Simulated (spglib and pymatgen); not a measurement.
# ZnS in P3m1

```cif
data_S14Zn14
_chemical_formula_sum 'Zn14 S14'
_space_group_name_H-M_alt 'P3m1'
_space_group_IT_number 156
_space_group_name_Hall 'P 3 -2"'
_cell_length_a 3.80773
_cell_length_b 3.80773
_cell_length_c 43.59854
_cell_angle_alpha 90.000
_cell_angle_beta 90.000
_cell_angle_gamma 120.000
loop_
_atom_site_label
_atom_site_type_symbol
_atom_site_symmetry_multiplicity
_atom_site_Wyckoff_symbol
_atom_site_fract_x
_atom_site_fract_y
_atom_site_fract_z
_atom_site_occupancy
Zn1 Zn 1 a 0.00000 0.00000 0.14310 1
Zn2 Zn 1 b 0.33333 0.66667 0.64290 1
Zn3 Zn 1 b 0.33333 0.66667 0.21430 1
Zn4 Zn 1 c 0.66667 0.33333 0.07150 1
Zn5 Zn 1 a 0.00000 0.00000 0.85710 1
Zn6 Zn 1 a 0.00000 0.00000 0.57160 1
Zn7 Zn 1 b 0.33333 0.66667 0.78570 1
Zn8 Zn 1 b 0.33333 0.66667 0.35720 1
Zn9 Zn 1 b 0.33333 0.66667 0.00000 1
Zn10 Zn 1 a 0.00000 0.00000 0.42850 1
Zn11 Zn 1 c 0.66667 0.33333 0.92850 1
Zn12 Zn 1 c 0.66667 0.33333 0.28570 1
Zn13 Zn 1 c 0.66667 0.33333 0.49990 1
Zn14 Zn 1 c 0.66667 0.33333 0.71430 1
S1 S 1 a 0.00000 0.00000 0.19650 1
S2 S 1 c 0.66667 0.33333 0.33930 1
S3 S 1 a 0.00000 0.00000 0.91060 1
S4 S 1 b 0.33333 0.66667 0.83930 1
S5 S 1 b 0.33333 0.66667 0.41060 1
S6 S 1 c 0.66667 0.33333 0.55360 1
S7 S 1 b 0.33333 0.66667 0.26780 1
S8 S 1 c 0.66667 0.33333 0.76790 1
S9 S 1 c 0.66667 0.33333 0.98200 1
S10 S 1 b 0.33333 0.66667 0.69630 1
S11 S 1 b 0.33333 0.66667 0.05360 1
S12 S 1 a 0.00000 0.00000 0.48190 1
S13 S 1 a 0.00000 0.00000 0.62510 1
S14 S 1 c 0.66667 0.33333 0.12510 1
```

Task: Do the factor-group analysis of the Γ-point phonons.

Result: Point group 3m, 28 atoms in the primitive cell, 84 modes. Γ = 28A1 + 28E. Acoustic: A1 + E. IR active: 27A1 + 27E. Raman active: 27A1 + 27E. Silent: none. (Labels as in phonopy's character tables, standard setting.)

Task: Which tensor components does the point group allow?

Result: 
```
Property                                                                                              Result
------------------------  ----------------------------------------------------------------------------------
Point group                                                                                               3m
Centre of inversion                                                                                       no
Chiral (Sohncke) group                                                                                    no
Spontaneous polarisation                                                               allowed, components z
Dielectric tensor                                                      2 independent; non-zero ε11, ε22, ε33
Piezoelectric tensor                          4 independent; non-zero d15, d16, d21, d22, d24, d31, d32, d33
Elastic tensor            6 independent; non-zero C11, C12, C13, C14, C22, C23, C24, C33, C44, C55, C56, C66
```

(Cartesian frame: a along x, b in the xy plane; Voigt indices.)

The structure is the DFT-relaxed one (GGA, GGA+U or r2SCAN) of Materials Project entry mp-556161. (spglib and pymatgen; tolerance 0.01 Å.)
